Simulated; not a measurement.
Is this InSbO2 stable against decomposition?

Method: DFT PBE, scalar-relativistic, plane waves, PAW. Settings: cutoff 420 eV, Γ-centred meshes spaced at most about 0.3 Å⁻¹, and about 0.25 Å⁻¹ or finer for metals (2π included), Gaussian smearing. No spin polarisation.

Energies over the elements count from the elements' standard structures at the same level (O₂ as a molecule), with no fitted energy shifts.

These are static total energies at zero pressure. No dispersion correction is applied, so the spacing and binding between layers, chains or molecules are poorly described (Sb2O3 Pccn). Spin–orbit coupling, which can matter for Sb, is left out.

The competitors are the elements and 14 reference phases of this chemical system (from databases or known types, among them In2O3, In2Sb, In3Sb, In3Sb5O12, In5Sb3, InO2, InSb, InSb3), relaxed at the same level; other known phases may be missing.

The candidate was reached from: BaCuO2 type (P4/mmm).

```
In Sb O
1.0
     4.42858    0.00000    0.00000
     0.00000    4.42858    0.00000
     0.00000    0.00000    3.25238
In Sb O
1 1 2
Cartesian
  0.0000 0.0000 0.0000
  2.2143 2.2143 1.6262
  2.2143 0.0000 0.0000
  0.0000 2.2143 0.0000
```

Q: Into what would it decompose?

A: Its formation energy is -0.430 eV/atom. The lowest competing mixture at this composition is this:

```tsv
phase	space group	source	share of atoms	ΔE_f (eV/atom)
Sb	-	element	0.1667	-0.0015
In2O3	Ia-3 (No. 206)	Materials Project	0.6250	-1.556
Sb2O3	Pccn (No. 56)	Materials Project	0.2083	-1.283
```

The lowest database cell of Sb (-0.0015) lies slightly below the reference, hence the non-zero entry.

The mixture lies at -1.240 eV/atom, and the candidate lies 0.81 eV/atom above it. The candidate matches no cell in the subsets of the Crystallography Open Database and the Materials Project at hand. A phase this far over the hull is unlikely to be made.
